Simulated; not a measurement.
SiBCN:
```
SiBCN
1.0
    2.86167     0.00000     0.00000
   -1.43084     2.47828     0.00000
    0.00000     0.00000     4.63498
B Si C N
1 1 1 1
Direct
  0.33333   0.66667   0.49141
  0.66667   0.33333   0.00172
  0.33333   0.66667   0.14590
  0.66667   0.33333   0.61096
```

Cartesian axes are those of the cell as given.

Question: Give the proper piezoelectric stress tensor with relaxed ions from the unnamed program at the PBEsol level (PAW).

Answer: In C/m², rows x, y, z, Voigt columns; mesh uncertainty up to 0.00.
```
 0.00   0.00   0.00   0.00  -0.59   1.80
 1.80  -1.80   0.00  -0.59   0.00   0.00
-0.04  -0.04  -0.11   0.00   0.00   0.00
```

The elastic tensor of the same run (GPa):

```tsv
	1	2	3	4	5	6
1	524	153	77.5	42.4	0.0	0.0
2	153	524	77.5	-42.4	0.0	0.0
3	77.5	77.5	731	0.0	0.0	0.0
4	42.4	-42.4	0.0	176	0.0	0.0
5	0.0	0.0	0.0	0.0	176	42.4
6	0.0	0.0	0.0	0.0	42.4	186
```

Question: Convert to strain constants d = e·S.

Answer: In pC/N:
```
 0.0   0.0   0.0   0.0  -6.0  11.1
 5.6  -5.6   0.0  -6.0   0.0   0.0
 0.0   0.0  -0.1   0.0   0.0   0.0
```

Space group P3m1. The start of the workflow was typed in or built on a structure type; neither database checked (COD, Materials Project) lists it. Whether it is the stable phase at ambient conditions was not checked. The cell was relaxed with PBEsol under the symmetry of its start; phonons on a q-mesh show no instability. The volume moved by -19 % from the start of the relaxation.

Potentials: the earlier of the program's two PAW sets. The files were generated under PBE; for other functionals the program regenerates the frozen cores, and for LDA and PBEsol the local potential too.
